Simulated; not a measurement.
# Data sheet: Bi₂S₃ (DFT)

Bi2S3:
```xyz
5
Lattice="3.9962 0.0000 0.0000 -1.9981 3.4608 0.0000 0.0000 0.0000 9.5513" Properties=species:S:1:pos:R:3 pbc="T T T"
Bi     0.0000     2.3072     1.8482
Bi     1.9981     1.1536     7.7032
S      0.0000     0.0000     0.0000
S      0.0000     2.3072     6.2641
S      1.9981     1.1536     3.2873
```

Space group P-3m1 (No. 164), La2O3 or Ni2Al3 type; conventional cell a = 3.9962 Å, b = 3.9962 Å, c = 9.5513 Å, α = 90.00°, β = 90.00°, γ = 120.00°.

Method: DFT-PBEsol with PAW potentials. The cell and atoms are relaxed at this level. Other levels are named where they apply.

Cell and energy:

```json
{
 "volume_per_atom": "26.42 Å³",
 "density": "6.46 g/cm³",
 "Formation energy from the elements (no fitted shifts)": "-0.37 eV/atom"
}
```

Electronic structure:

```json
{
  "band_gap": "0.77 eV (direct)",
  "valence_band_maximum": "at Γ",
  "conduction_band_minimum": "at Γ",
  "electron_effective_mass": "0.14, 0.14, 22 mₑ (principal values)",
  "hole_effective_mass": "0.86, 2.4, 2.4 mₑ (principal values)"
}
```

Mechanics:

```json
{
  "Elastic constants (relaxed ions, GPa)": "C11 = 81.2, C12 = 25.4, C13 = 10.8, C14 = -0.1, C33 = 19.3, C44 = 6.0",
  "mechanical_stability": "stable (all eigenvalues of C positive)",
  "hill_bulk_and_shear_moduli": "24.3 and 13.4 GPa",
  "Young's modulus": "34.0 GPa",
  "Poisson's ratio": "0.27",
  "debye_temperature_from_the_elastic_constants": "160 K"
}
```

Dielectric response:

```json
{
  "Electronic dielectric constant ε∞ (DFPT)": "14.7 (xx = yy), 7.66 (zz)",
  "Born charges (a third of the trace)": "Bi +4.64, S -3.51 to -2.88 e"
}
```

Phonons:

```json
{
 "Highest zone-centre frequency (without LO–TO term)": "261 cm⁻¹",
 "zone_centre_stability": "no imaginary mode at Γ"
}
```

The cell is a constructed one: a structure type filled with these elements; neither database checked (COD, Materials Project) lists it. COD files the formula under space group No. 62. Whether it is the stable phase at ambient conditions was not checked. Symmetry was held in the PBEsol relaxation. The references are the lowest solids computed at this level, not always the standard phases. Spin–orbit coupling is left out wherever it is not named.

Potentials: the earlier of the program's two PAW sets. The files were generated under PBE; for other functionals the program regenerates the frozen cores, and for LDA and PBEsol the local potential too.
